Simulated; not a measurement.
SiBCN:
```xyz
4
Lattice="2.8617 0.0000 0.0000 -1.4308 2.4783 0.0000 0.0000 0.0000 4.6350" Properties=species:S:1:pos:R:3 pbc="T T T"
B      0.0000     1.6522     2.2777
Si     1.4308     0.8261     0.0080
C      0.0000     1.6522     0.6762
N      1.4308     0.8261     2.8318
```

Tensor components refer to the Cartesian frame of this cell.

Give the high-frequency dielectric tensor and the Born effective charge tensors of the independent atoms from DFPT, plane-wave PAW PBEsol.


ε∞:
```
6.06  0.00  0.00
0.00  6.06  0.00
0.00  0.00  5.97
```
Z* of atom 1 (B), rows: field, columns: displacement, in e:
```
2.02  0.00  0.00
0.00  2.02  0.00
0.00  0.00  2.12
```
Z* of atom 2 (Si), rows: field, columns: displacement, in e:
```
2.85  0.00  0.00
0.00  2.85  0.00
0.00  0.00  2.86
```
Z* of atom 3 (C), rows: field, columns: displacement, in e:
```
-2.58   0.00   0.00
 0.00  -2.58   0.00
 0.00   0.00  -2.59
```
Z* of atom 4 (N), rows: field, columns: displacement, in e:
```
-2.28   0.00   0.00
 0.00  -2.28   0.00
 0.00   0.00  -2.39
```

Space group P3m1. The start of the workflow was typed in or built on a structure type; neither database checked (COD, Materials Project) lists it. Whether it is the stable phase at ambient conditions was not checked. The cell was relaxed with PBEsol under the symmetry of its start; its stability against distortions is not shown here. The volume moved by -19 % from the start of the relaxation.

Potentials: the earlier of the program's two PAW sets. The files were generated under PBE; for other functionals the program regenerates the frozen cores, and for LDA and PBEsol the local potential too.
